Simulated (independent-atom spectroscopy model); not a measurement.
# X-ray reflectivity of Pt / Si

Model calculation of the specular X-ray reflectivity by Parratt recursion with Névot-Croce roughness and Henke factors; no beam divergence or background; θ is the grazing angle of incidence, not 2θ. Photon energy 17479.3 eV; layers from the top.

```
layer  density (g/cm³)  thickness (nm)  roughness of its top (nm)
   Pt            18.73            4.23                       0.75
   Si             2.33       substrate                       0.18
```

(θ (°), log₁₀ R): (0.100, -0.05), (0.150, -0.17), (0.200, -0.30), (0.250, -0.50), (0.300, -0.76), (0.350, -1.09), (0.400, -1.52), (0.450, -2.09), (0.500, -2.89), (0.550, -3.57), (0.600, -3.11), (0.650, -2.93), (0.700, -2.93), (0.750, -3.04), (0.800, -3.22), (0.850, -3.44), (0.900, -3.67), (0.950, -3.85), (1.000, -3.95), (1.050, -4.00), (1.100, -4.05), (1.150, -4.12), (1.200, -4.20), (1.250, -4.30), (1.300, -4.39), (1.350, -4.49), (1.400, -4.57), (1.450, -4.65), (1.500, -4.73), (1.550, -4.81), (1.600, -4.88), (1.650, -4.96), (1.700, -5.03), (1.750, -5.10), (1.800, -5.18), (1.850, -5.25), (1.900, -5.32), (1.950, -5.39), (2.000, -5.46), (2.050, -5.53)

The reflectivity stays below one half from 0.2° on. Away from its ends the grid shows 1 minimum deeper than 0.02 in log₁₀ R, and log₁₀ R is -5.5 at 2.05°.
